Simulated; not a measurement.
MgZn2O3 in space group P-3m1 (No. 164; Mg on 1a, Zn on 2d, O on 2d, O on 1b) at seven volumes, LDA (plane waves, PAW), shape and atoms relaxed at each. One row is withheld.

```tsv
V (Å³/atom)	P (GPa)	gap on the k-mesh (eV)
8.399	22.54	2.74
8.676	13.77	2.53
8.953	?	?
9.230	-0.02	2.14
9.507	-5.41	1.97
9.784	-9.99	1.80
10.061	-13.90	1.65
```

Q: Fit the shown pressures and predict the withheld one.

A: P = (3/2)B₀(x^(7/2) − x^(5/2))[1 + (3/4)(B′ − 4)(x − 1)] with x = (V₀/V)^(2/3). Least squares on the six rows gives V₀ = 9.229 Å³/atom, B₀ = 194 GPa, B′ = 4.38. At V = 8.953, x = 1.0204 and P = 6.30 GPa. The run itself gave 6.31 GPa.

Q: Do the same for the gap.

A: A parabola in y = ln(V/V₀) gives E_g = 2.14 + (-6.0)y + (3)y² eV; at y = -0.0304 that is 2.33 eV. The run gave 2.33 eV.

The workflow started from a Materials Project entry (that database holds measured and hypothetical structures alike); the Crystallography Open Database copy checked does not list it. With Mg and Zn taken as one species the cell has the higher symmetry Fm-3m, so it may be an ordered model of a mixed-site phase. Its standing as an ambient phase is unchecked. Symmetry was held in the LDA relaxation; phonons on a q-mesh show no instability.

Potentials: the later of the program's two PAW sets.
